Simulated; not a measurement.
Input file for the program:

Input:
```yaml
crystal:
  lattice:
    - [4.9782755356, 0.0, 0.0]
    - [-2.4891377678, 4.3113130809, 0.0]
    - [0.0, 0.0, 2.8675681201]
  atoms:
    - { symbol: Ti, position: [0.6666666667, 0.3333333333, 0.5] }
    - { symbol: Ti, position: [0.3333333333, 0.6666666667, 0.5] }
    - { symbol: Ti, position: [0.0, 0.0, 0.0] }
    - { symbol: O, position: [0.605688945, 0.605688945, 0.0] }
    - { symbol: O, position: [0.0, 0.394311055, 0.0] }
    - { symbol: O, position: [0.394311055, 0.0, 0.0] }
kpoints:
  mp_grid: { grid: [10, 10, 14] }
  band_path:
    path:
      - [[0.0, 0.0, 0.0], [0.5, 0.0, 0.0], [0.3333333333, 0.3333333333, 0.0], [0.0, 0.0, 0.0], [0.0, 0.0, 0.5], [0.5, 0.0, 0.5], [0.3333333333, 0.3333333333, 0.5], [0.0, 0.0, 0.5]]  # Γ-M-K-Γ-A-L-H-A
      - [[0.5, 0.0, 0.5], [0.5, 0.0, 0.0]]  # L-M
      - [[0.3333333333, 0.3333333333, 0.5], [0.3333333333, 0.3333333333, 0.0]]  # H-K
    npoints: 12
hamiltonian:
  xc: r2scan
  pseudopotentials: { kind: paw }
scf:
  n_extra_bands: 12
  convergence: { dr2_threshold: 0.0000000001 }
  occupations: { method: gaussian, width: 0.05 }
checkpoint: { write: metal.run }
output:
  forces: true
  stress: true
  eigenvalues: true
  cutoff_correction: 700 eV
  dos:
    e_range: [-15.0, 12.0]
    de: 0.05
    nscf_kmesh: { grid: [15, 15, 22] }
    projected: { site_lists: { cell: [O, Ti] } }
```

Output (shortened):

```
Pseudopotential: Ti, paw, valence charge 12
Pseudopotential: O, paw, valence charge 6
Functional definition: r2SCAN
Crystal: 6 atoms, lattice volume = 61.546 Å³
Basis set: ecut = 500 eV, 1565 PW (Γ), exchange–correlation on 160×160×96 points (64 copies of the dense FFT grid, shifted against one another)
Bands: 39, of which v1, the nominal top of the filled ones, is band 27 counted from 1 (26 counted from 0)
Symmetry: 12 space group operations
Space group: P-62m (ITA 189), of the structure as read, at distance tolerance 3.9e-5 Å
k-points: 112 of 1400 (time reversal used)
SCF iter   1: F=—  HF=-9227.690743 eV  |F-HF|=—  |Δ(HF+E_count)|=         —  Δρ=2.53e-2  dr2=3.93e-1  dr2_τ=3.34e-1  ethr=1.77e-3  ⟨swp⟩=6.1  Hψ=17254  notcnv=0  defer=5
preconditioner: auto → Kerker (q_TF=auto, 2.669 Å⁻¹)
SCF iter   2: F=—  HF=-9227.929686 eV  |F-HF|=—  |Δ(HF+E_count)|=   2.39e-1  Δρ=8.84e-3  dr2=3.34e-2  dr2_τ=7.83e-3  ethr=7.28e-4  ⟨swp⟩=3.0  Hψ=8752  notcnv=0  defer=516
SCF iter   3: F=—  HF=-9227.933346 eV  |F-HF|=—  |Δ(HF+E_count)|=   3.66e-3  Δρ=4.65e-3  dr2=6.63e-3  dr2_τ=8.21e-4  ethr=6.19e-5  ⟨swp⟩=2.1  Hψ=5671  notcnv=0  defer=516
SCF iter   4: F=—  HF=-9227.937007 eV  |F-HF|=—  |Δ(HF+E_count)|=   3.66e-3  Δρ=3.32e-3  dr2=1.26e-2  dr2_τ=5.50e-4  ethr=1.23e-5  ⟨swp⟩=2.0  Hψ=6696  notcnv=0  defer=516
SCF iter   5: F=—  HF=-9227.936192 eV  |F-HF|=—  |Δ(HF+E_count)|=   8.15e-4  Δρ=5.93e-4  dr2=2.12e-4  dr2_τ=9.69e-6  ethr=1.23e-5  ⟨swp⟩=2.0  Hψ=5108  notcnv=0  defer=516
SCF iter   6: F=—  HF=-9227.936270 eV  |F-HF|=—  |Δ(HF+E_count)|=   7.78e-5  Δρ=3.92e-4  dr2=8.95e-5  dr2_τ=6.76e-6  ethr=3.93e-7  ⟨swp⟩=2.0  Hψ=5534  notcnv=0  defer=516
SCF iter   7: F=—  HF=-9227.936256 eV  |F-HF|=—  |Δ(HF+E_count)|=   1.40e-5  Δρ=1.18e-4  dr2=8.17e-6  dr2_τ=2.93e-7  ethr=1.66e-7  ⟨swp⟩=2.0  Hψ=5059  notcnv=0  defer=516
SCF iter   8: F=—  HF=-9227.936257 eV  |F-HF|=—  |Δ(HF+E_count)|=   1.01e-6  Δρ=2.72e-5  dr2=4.97e-7  dr2_τ=2.67e-8  ethr=1.51e-8  ⟨swp⟩=2.0  Hψ=5534  notcnv=0  defer=516
SCF iter  12: F=-9227.936265 eV  HF=-9227.936265 eV  |F-HF|=5.46e-12  |Δ(HF+E_count)|=  7.28e-12  Δρ=1.16e-7  dr2=1.03e-11  dr2_τ=6.21e-13  ethr=1.00e-12  ⟨swp⟩=9.0  Hψ=15750  notcnv=0
SCF 1 converged in 12 iterations: F = -9227.936265 eV  dr2 = 1.03e-11
NSCF: frozen V_eff on 111 k-points
NSCF: frozen V_eff on 324 k-points
SCF converged after 12 iterations
Free energy (F): -9227.936265 eV
Harris-Foulkes:  -9227.936265 eV  (|F-HF|=5.46e-12)
Internal energy: -9227.935308 eV  (E = F + TS)
E sigma→0 (E₀):  -9227.935786 eV
Entropy (-TS):   -0.000956 eV (-0.159 meV/atom)
Estimated correction to a cutoff of 700 eV: -0.020107 eV
Fermi energy:    16.232071 eV
--- Per-component energies (eV) ---
  E_band       = -412.693452
  E_kinetic    = 1358.613020
  E_local      = -2990.101021  (includes V_loc(G=0)·N_el)
  E_nonlocal   = 162.687314
  E_hartree    = 1190.992542
  E_xc         = -504.133222
  E_vxc        = -721.876992  (∫ρ·V_xc dr)
  E_paw        = -3650.633847  (= ΣΔE_a)
  E_vpaw       = -651.286399  (= ΣTr[D̂ρ^β])
  E_aug_tail   = 0.003273  (compensation charges beyond the density's cutoff)
  E_vtau       = 47.282257  (kinetic-family band-sum trace: ∫τ·v_τ [+ j·A + Jᵃ·Aᵃ] dr)
  E_ewald      = -4794.507172
  E_core_change = -0.856194  (= ΣΔE_core)
  E_smearing   = -0.000956  (= −TS)
  E_closure    = 0.000000  (closes the sum)
  Σ components = -9227.936265   (vs F -9227.936265, Δ=0.00e0)
  [band-id]    e_kinetic+e_local+e_nonlocal+2·e_hartree+e_vxc+e_vpaw+e_augmentation_tail+e_vtau = -412.693464   (vs E_band -412.693452, Δ=-1.21e-5)
--- Forces (eV/Å), atoms counted from 1 ---
  atom   1  Ti     0.00000000     0.00000000     0.00000000
  atom   2  Ti     0.00000000     0.00000000     0.00000000
  atom   3  Ti     0.00000000     0.00000000     0.00000000
  atom   4  O      0.00000554     0.00000959     0.00000000
  atom   5  O      0.00000554    -0.00000959     0.00000000
  atom   6  O     -0.00001108     0.00000000     0.00000000
  max |Σ_I F_I| component: 2.31e-17 eV/Å
--- Stress (GPa, compression-positive) ---
       -0.019546       0.000000       0.000000
        0.000000      -0.019546       0.000000
        0.000000       0.000000       0.003329
  P = ⅓ Tr σ = -0.0119 GPa (-0.119 kbar)
--- Band table (eV; the first three rows and the last of 112) ---
  k-point 0: bands = ["-44.5484", "-44.4664", "-44.0178", "-19.9786", "-19.9786", "-19.6746", "-19.6746", "-19.6279", "-19.5347", "-19.3598", "-19.3598", "-18.8044", "-7.2780", "-5.7327", "-5.7327", "6.4963", "8.1381", "8.1381", "9.1183", "9.1183", "9.2614", …
  k-point 1: bands = ["-44.5454", "-44.4638", "-44.0155", "-19.9710", "-19.9710", "-19.6690", "-19.6690", "-19.6602", "-19.5586", "-19.3604", "-19.3604", "-18.8258", "-7.2245", "-5.7441", "-5.7441", "6.5848", "8.1021", "8.1021", "9.0769", "9.0769", "9.2915", …
  k-point 2: bands = ["-44.5371", "-44.4565", "-44.0089", "-19.9497", "-19.9497", "-19.7499", "-19.6528", "-19.6528", "-19.6254", "-19.3627", "-19.3627", "-18.8854", "-7.0741", "-5.7767", "-5.7767", "6.8354", "7.9976", "7.9976", "8.9639", "8.9639", "9.2022", …
  k-point 111: bands = ["-44.4559", "-44.4465", "-43.9703", "-20.1706", "-20.1314", "-19.8728", "-19.6999", "-19.6559", "-19.4932", "-19.3855", "-19.3769", "-19.2081", "-6.1635", "-5.9450", "-5.9373", "7.3251", "7.5144", "7.7168", "7.7446", "8.0663", …
```

Cost: very roughly 3 core-minutes on shared cores.

The workflow started from a Materials Project entry (that database holds measured and hypothetical structures alike); the Crystallography Open Database copy checked does not list it. COD files the formula under space group No. 12, 225, so this cell is another polymorph or a model. Its standing as an ambient phase is unchecked. The r²SCAN relaxation kept the symmetry of its start; its stability against distortions is not shown here. The run is not spin-polarised. Without spin polarisation and U, an open-shell compound can come out a false metal.

Potentials: the later of the program's two PAW sets.

The program is a plane-wave DFT code.
